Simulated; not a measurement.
**rocksalt-structured LiAt**

Level of theory: DFT, PBEsol, scalar-relativistic, no spin polarisation; plane waves to 600 eV with PAW datasets, Γ-centred 6×6×6 mesh, 0.05 eV Gaussian smearing; PAW files: the program's generated set soft_2.

```
CELL_PARAMETERS angstrom
0.00000 3.05045 3.05045
3.05045 0.00000 3.05045
3.05045 3.05045 0.00000
ATOMIC_POSITIONS crystal
Li 0.50000 0.50000 0.50000
At 0.00000 0.00000 0.00000
```

The start was a prototype's sites filled with these elements, not a measured cell.

The cell is relaxed to zero pressure at this level.

Elastic constants come from the stress of slightly strained cells with relaxed atoms, in GPa, Voigt order xx, yy, zz, yz, xz, xy in the Cartesian frame of the vectors above.

(1) Give the elastic tensor.

Answer:

(1) 
```
39 12 12  0  0  0
12 39 12  0  0  0
12 12 39  0  0  0
 0  0  0 13  0  0
 0  0  0  0 13  0
 0  0  0  0  0 13
```

Is the crystal mechanically stable, and what are its polycrystalline moduli?

Stable against homogeneous strain: the smallest eigenvalue of the tensor is 12.8 GPa. Hill averages: K = 21 GPa, G = 13.2 GPa, E = 33 GPa, ν = 0.24.

For a cubic crystal three numbers say it all: C11 = 39.3, C12 = 11.6, C44 = 12.8 GPa. K = (C11 + 2C12)/3 = 20.8 GPa. The two shear moduli are C44 and C′ = (C11 − C12)/2 = 13.9 GPa, so Zener's ratio C44/C′ is 0.92: nearly isotropic. The Cauchy pressure C12 − C44 is -1.2 GPa; pair forces would make it zero if every atom sat on a centre of inversion, as here.

The equation of state, an independent route, gives B0 = 21 GPa, against 21 GPa here.

Run time: 3.9 s on 4 threads of Arm Neoverse V2 (shared host), peak memory 0.43 GiB.

No spin–orbit coupling, a notable omission for heavy elements. The cutoff lies a little under the one recommended for one of the datasets.
